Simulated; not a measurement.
**Trial structures of RbCaI3**

RbCaI3 was placed in 5 structures, taken from a database of computed structures, borrowed from other compounds or built from prototypes, and relaxed with PBEsol and then r2SCAN+rVV10, symmetry kept. Energies are static, from a final single point; gaps are the least over its mesh and special points. Computed values for non-magnetic cells; some structures come from databases, others from prototypes and may be hypothetical.

```tsv
start	ends in	volume (Å³/atom)	energy, r2SCAN+rVV10 (meV/atom)	gap, r2SCAN+rVV10 (eV)	shaken (PBEsol)
NaNbO3 type (No. 161)	R3c	43.80	0	4.35	not tested
database cell Cm (5 atoms)	Cm	45.44	34	4.01	returns (10 atoms)
CsInF3 type (No. 225)	Pm-3m	45.21	34	3.99	not tested
cubic perovskite	Pm-3m	45.22	34	3.99	falls 47 meV
NaNbO3 type (No. 148)	R-3	46.32	12	4.75	not tested
```
Energies count from the lowest cell; the last column tells what a randomly displaced small cell does when relaxed without symmetry, which tests only the distortions that fit it.

Of the symmetric cells the lowest is the one started from NaNbO3 type (No. 161), which ends in R3c (No. 161), 12 meV an atom below the next (NaNbO3 type (No. 148)). With PBEsol alone and the shaken cells counted, the lowest of the cells computed is the shaken one from cubic perovskite (Pnma), about 17 meV an atom below the lowest symmetric cell, that from NaNbO3 type (No. 161). Other structures, not tried here, could lie lower.

The start from CsInF3 type (No. 225) relaxes into the same structure as cubic perovskite. The falls are PBEsol's, in meV an atom on the shaken cell's own mesh; a cell that falls isn't a minimum, and its place in the table may change once it distorts.

The cells in order of energy (the first three):
- NaNbO3 type (No. 161): R3c, 43.80 Å³ an atom. Rb is surrounded by 6 I at 3.63–3.96 Å; Ca is surrounded by 6 I at 3.09–3.10 Å; I is surrounded by 2 Ca at 3.09–3.10 Å and 2 Rb at 3.63–3.96 Å.
- NaNbO3 type (No. 148): R-3, 46.32 Å³ an atom. Around Rb lie 6 I at 3.55–3.69 Å; around Ca lie 6 I at 3.13–3.15 Å; around I lie 2 Ca at 3.13–3.15 Å and 2 Rb at 3.55–3.69 Å.
- database cell Cm (5 atoms): Cm, 45.44 Å³ an atom. Rb has 8 I at 4.03–4.39 Å; Ca has 6 I at 3.05–3.06 Å; I has 2 Ca at 3.05 Å and 2 Rb at 4.03–4.07 Å; I has 2 Ca at 3.05–3.06 Å and 4 Rb at 4.27–4.39 Å.

The lowest symmetric cell:
```yaml
crystal:
  lattice:
    - [4.30089, 2.48312, 6.83530]
    - [-4.30089, 2.48312, 6.83530]
    - [0.00000, -4.96624, 6.83530]
  atoms:
    - { symbol: Rb, position: [0.72988, 0.72988, 0.72988] }
    - { symbol: Rb, position: [0.22988, 0.22988, 0.22988] }
    - { symbol: Ca, position: [0.99584, 0.99584, 0.99584] }
    - { symbol: Ca, position: [0.49584, 0.49584, 0.49584] }
    - { symbol: I, position: [0.75270, 0.32738, 0.16571] }
    - { symbol: I, position: [0.16571, 0.75270, 0.32738] }
    - { symbol: I, position: [0.32738, 0.16571, 0.75270] }
    - { symbol: I, position: [0.82738, 0.25270, 0.66571] }
    - { symbol: I, position: [0.25270, 0.66571, 0.82738] }
    - { symbol: I, position: [0.66571, 0.82738, 0.25270] }
```

Spin-orbit coupling is left out, which matters wherever the heavy atoms make up the band edges.

Wall times: r2SCAN+rVV10 single point (5 runs, 5 to 10 atoms), 14 s to 3 min each on 2 to 4 threads; PBEsol relaxation (7 runs, 5 to 20 atoms), 8.2 s to 7.5 min each on 2 to 4 threads, plus one NVIDIA H100 GPU for one of the runs; r2SCAN+rVV10 relaxation (5 runs, 5 to 10 atoms), 28 s to 8.3 min each on 2 to 4 threads. They ran on 2 to 4 threads of various AMD EPYC, Arm Neoverse and Intel Xeon processors, plus one NVIDIA H100 GPU for one of the runs. Launch command of the longest: `dft run input.yaml --threads 2 --pin off --max-ram 2211MiB --backend cpu --events-out ev --progress --plain --runs-dir out`. The times give a sense of scale, and aren't a controlled comparison. The hosts were shared, and the program was a development build.
